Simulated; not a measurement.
Given:

Rb2NaSbF6:
```cif
data_F24Na4Rb8Sb4
_chemical_formula_sum 'Rb8 Na4 Sb4 F24'
_space_group_name_H-M_alt 'Fm-3m'
_space_group_IT_number 225
_space_group_name_Hall '-F 4 2 3'
_cell_length_a 8.88003
_cell_length_b 8.88003
_cell_length_c 8.88003
_cell_angle_alpha 90.000
_cell_angle_beta 90.000
_cell_angle_gamma 90.000
loop_
_atom_site_label
_atom_site_type_symbol
_atom_site_symmetry_multiplicity
_atom_site_Wyckoff_symbol
_atom_site_fract_x
_atom_site_fract_y
_atom_site_fract_z
_atom_site_occupancy
Rb1 Rb 8 c 0.25000 0.25000 0.25000 1
Na1 Na 4 b 0.50000 0.50000 0.50000 1
Sb1 Sb 4 a 0.00000 0.00000 0.00000 1
F1 F 24 e 0.00000 0.00000 0.24661 1
```
(The calculation used a cell of 10 atoms; values per cell refer to that cell.)

This is the r²SCAN-relaxed structure.

All from the unnamed program at the r²SCAN level (PAW), unless another level is named. Predict the Bader charges.

Rb +0.91, Na +0.90, Sb +2.23, F -0.83 e.

The workflow started from a Materials Project entry (that database holds measured and hypothetical structures alike); the Crystallography Open Database copy checked does not list it. Whether it is the stable phase at ambient conditions was not checked. Symmetry was held in the r²SCAN relaxation; its stability against distortions is not shown here. Spin–orbit coupling is left out wherever it is not named.

Potentials: the later of the program's two PAW sets.
